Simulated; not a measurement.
SrSi in space group Cmcm (No. 63; Sr on 4c, Si on 4c) at seven volumes, DFT-PBE with PAW potentials, shape and atoms relaxed at each. One row is withheld.

```tsv
V (Å³/atom)	P (GPa)
25.239	5.04
26.071	3.09
26.903	1.42
27.735	0.00
28.567	-1.20
29.399	-2.18
30.231	?
```

Fit the shown pressures and predict the withheld one.

P = (3/2)B₀(x^(7/2) − x^(5/2))[1 + (3/4)(B′ − 4)(x − 1)] with x = (V₀/V)^(2/3). Least squares on the six rows gives V₀ = 27.740 Å³/atom, B₀ = 43.1 GPa, B′ = 4.55. At V = 30.231, x = 0.9443 and P = -3.05 GPa. The run itself gave -2.99 GPa.

The workflow started from an entry of the Crystallography Open Database (COD). Whether it is the stable phase at ambient conditions was not checked. Symmetry was held in the PBE relaxation; whether a distortion lowers the energy is not shown.

Potentials: the later of the program's two PAW sets.
